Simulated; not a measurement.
ThRu2, relaxed from a MoPt2-type start to space group I4/mmm (read at 0.02 Å)

Computed with an electronic-structure code (plane waves, PAW, 420 eV cutoff): PBEsol, scalar-relativistic, no spin polarisation, Γ-centred 12×12×12 mesh, 0.05 eV Gaussian smearing; PAW files: the program's generated set soft_2.

```cif
data_structure
_symmetry_space_group_name_H-M 'I4/mmm'
_symmetry_Int_Tables_number 139
_cell_length_a 3.6454
_cell_length_b 3.6454
_cell_length_c 8.2264
_cell_angle_alpha 90.000
_cell_angle_beta 90.000
_cell_angle_gamma 90.000
_cell_volume 109.32
loop_
_atom_site_label
_atom_site_type_symbol
_atom_site_symmetry_multiplicity
_atom_site_Wyckoff_symbol
_atom_site_fract_x
_atom_site_fract_y
_atom_site_fract_z
_atom_site_occupancy
Th1 Th 2 a 0.00000 0.00000 0.00000 1
Ru1 Ru 4 e 0.50000 0.50000 0.18962 1
```

The start was a prototype's sites filled with these elements. The Crystallography Open Database lists the compound in space group Fd-3m, so this is a trial structure.

Which orbitals carry the states at the Fermi level, and how many states are there?

Within 0.1 eV of it: Ru 4d 78 %, Th 6d 8 % (shares among the projected shells; no valence p shell of Ru is among them; no valence p shell of Th is among them). The density of states at the Fermi level is about 2.6 states/eV per cell, averaged over 0.3 eV.

Density of states (tetrahedra, averaged over 0.5 eV; states/eV per cell of 3 atoms; energy in eV from the Fermi level):

```tsv
E (eV)	DOS
-6.10	0.02
-5.60	0.10
-5.10	0.42
-4.60	2.62
-4.10	3.22
-3.60	5.89
-3.10	5.10
-2.60	4.28
-2.10	2.89
-1.60	5.40
-1.10	4.43
-0.60	3.72
-0.10	2.81
0.40	2.86
0.90	1.65
1.40	2.48
1.90	2.28
```

These numbers lack spin–orbit coupling.

Run time: the PBEsol single point behind this (3 atoms in its input) needed 10 s of wall time on 4 threads (processor not recorded). The program was a development build.
